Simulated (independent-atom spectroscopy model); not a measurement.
Y₂Th₈O₁₉: electron-excited X-ray lines

Material: Y₂Th₈O₁₉, density 8.874 g/cm³ (from a DFT-relaxed cell). Calculated thin-foil intensities (RBEB ionisation, xraylib yields and rates) for an ideal detector. Only a fixed set of main lines is modelled (Kα, Kβ; from Sc Lℓ, Lη, Lα, Lβ1-4,6,15, Lγ1-3; from Gd Mα and Mβ, which are rough), and Siegbahn partners within 80 eV are merged at their weighted mean. Lines under 0.5 % are left out.

Input settings:

```yaml
task: "edx"
elements: ["Y", "Th", "O"]
counts: [2, 8, 19]
density: 8.874   # g/cm^3
beam_energy: 100.0   # keV
range_end: 10   # keV
```

Conditions: 100 keV beam, spectrum up to 10 keV.

| energy (keV) | assignment | relative intensity |
| --- | --- | --- |
| 0.525 | O Kα1,2 | 72.0 |
| 1.686 | Y Lℓ | 0.58 |
| 1.922 | Y Lα1,2 | 14.6 |
| 1.996 | Y Lβ1 | 6.2 |
| 2.068 | Y Lβ3,4 | 0.92 |
| 2.996 | Th Mα1,2 | 100.0 |
| 3.147 | Th Mβ | 58.3 |

Q: How do the shares of the listed intensity compare with the atomic fractions?

A: Th: 62.6 % of the intensity, 27.6 % of the atoms; O: 28.5 % of the intensity, 65.5 % of the atoms; Y: 8.9 % of the intensity, 6.9 % of the atoms. Ionisation cross sections and fluorescence yields differ from line to line.
